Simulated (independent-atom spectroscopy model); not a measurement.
## Ion backscattering of LiTaF₆

Material: LiTaF₆, density 4.786 g/cm³ (from a DFT-relaxed cell). Simulated ion backscattering from a thin film (Rutherford cross sections with L'Ecuyer screening, mean atomic weights, no energy loss or resonances); ideal resolution, and atoms about as light as the ion give no peak.

Conditions: 2 MeV ⁴He ions, scattering angle 150°.

```tsv
energy (keV)	assignment	relative intensity	kinematic factor	cross section (b/sr)
169	Li	0.084	0.0844	0.00652
900	F	8.6	0.4498	0.111
1841	Ta	100.0	0.9207	7.81
```
